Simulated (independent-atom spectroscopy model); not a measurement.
Ga₂FeSe₄: electron backscattering and penetration

Material: Ga₂FeSe₄, density 4.855 g/cm³ (from a DFT-relaxed cell). Monte Carlo simulation with 6000 electron tracks, free-atom Dirac elastic cross sections and the Joy-Luo stopping power; no straggling, secondaries or channelling.

Input settings:

```yaml
task: "sem"
elements: ["Ga", "Fe", "Se"]
counts: [2, 1, 4]
density: 4.855   # g/cm^3
beam_energy: [10, 20, 25]   # keV
tilt: 60   # deg
```

Beam tilt 60° from the normal.

```csv
beam (keV),backscatter coefficient,mean exit energy / beam energy,depth holding 99 % of tracks (nm),median deposition depth (nm),radius holding 90 % of exits (nm)
10,0.52,0.78,560,150,330
20,0.53,0.79,1700,470,1100
25,0.52,0.80,2600,700,1500
```

Run: 1.1 s of CPU time on 1 thread of Intel(R) Xeon(R) Processor @ 2.60GHz (shared host), peak memory 0.87 GiB.
